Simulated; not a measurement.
# A crystal of composition SrC$_{2}$ at more than one level of theory

Plane-wave PAW calculations, scalar-relativistic unless spin-orbit coupling is named; Γ-centred meshes, relaxations with the symmetry kept. Pressure is positive in compression. No spin polarisation at the first level.

Cutoff 420 eV; k points 6×6×4 on the computed 6-atom cell (Γ-centred); Gaussian smearing, width 0.02 eV; no spin polarisation.

Structure relaxed with PBE+D3(BJ):

```
CELL_PARAMETERS angstrom
3.49492 -2.19384 -0.01757
3.49492 2.19384 -0.01757
-2.29351 0.00000 7.42431
ATOMIC_POSITIONS crystal
Sr 0.82322 0.17678 0.25000
Sr 0.17678 0.82322 0.75000
C 0.13016 0.42396 0.05858
C 0.57604 0.86984 0.44142
C 0.86984 0.57604 0.94142
C 0.42396 0.13016 0.55858
```

**Question.** What changes with HSE06 (same cell)?

**Answer.**
```csv
level,cell,cutoff (eV),k mesh,primitive cell,V (Å³/atom),P (GPa; residual where relaxed),gap on mesh (eV)
PBE+D3(BJ),relaxed,420,6×6×4,"a = 4.13 Å, b = 4.13 Å, c = 7.77 Å, α = 104.72°, β = 104.72°, γ = 64.23°",18.9,-0.01,2.18
HSE06,same cell,420,4×4×2,"a = 4.13 Å, b = 4.13 Å, c = 7.77 Å, α = 104.72°, β = 104.72°, γ = 64.23°",18.9,-0.02,3.48
```

Cost: 2 runs of about 2.8 core-minutes in all, on Arm Neoverse N1 (shared hosts).